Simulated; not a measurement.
K₃GaF₆ (Fm-3m), frozen normal mode

Level of theory: DFT PBE, scalar-relativistic, plane waves, PAW. The runs took a 420 eV cutoff, a Γ-centred 6×6×6 mesh and Gaussian smearing (0.05 eV). No spin polarisation. Energies are free energies at this smearing, counted from the undisturbed cell; pressure is positive in compression.

Zero of the scan (relaxed at this level; it needn't be the usual structure):

```
K Ga F
1.0
     0.00000    4.43310    4.43310
     4.43310    0.00000    4.43310
     4.43310    4.43310    0.00000
K Ga F
3 1 6
Direct
  0.25000 0.25000 0.25000
  0.75000 0.75000 0.75000
  0.00000 0.00000 0.00000
  0.50000 0.50000 0.50000
  0.71689 0.28311 0.28311
  0.28311 0.71689 0.28311
  0.28311 0.71689 0.71689
  0.71689 0.28311 0.71689
  0.28311 0.28311 0.71689
  0.71689 0.71689 0.28311
```

A zone-centre mode of this cell is frozen in: each atom moves by x times its row below, so x is the largest displacement.
```
atom ux uy uz
  K1   0.000   0.000  0.000
  K2   0.000   0.000  0.000
  K3   0.000   0.000  0.000
 Ga4   0.000   0.000  0.000
  F5   0.000  -1.000  0.000
  F6   1.000   0.000  0.000
  F7   0.000   1.000  0.000
  F8  -1.000   0.000  0.000
  F9   0.000   0.000  0.000
 F10   0.000   0.000  0.000
```

Problem. Over the sampled range (-0.2600 to 0.2275), is the undisturbed cell the lowest point?

Solution. No: the energy is lower at x (Å) = -0.2600, -58.3 in ΔE (meV/cell). The harmonic wavenumber of this mode is 87i cm⁻¹ (no LO–TO term).

Problem. Does the gap on the k-mesh survive along the scan?

Solution. It is 5.81 eV at the start and stays between 5.81 and 5.81 eV.

The scan:

```csv
x (Å),ΔE (meV/cell)
-0.2600,-58.3
-0.1300,-17.1
0.0000,0.0
0.0325,-1.1
0.0650,-4.5
0.0975,-9.9
0.1625,-26.0
0.1950,-36.1
0.2275,-47.1
```

Cost: 9 runs of about 2.2 core-minutes in all, on Arm Neoverse V2 (shared hosts).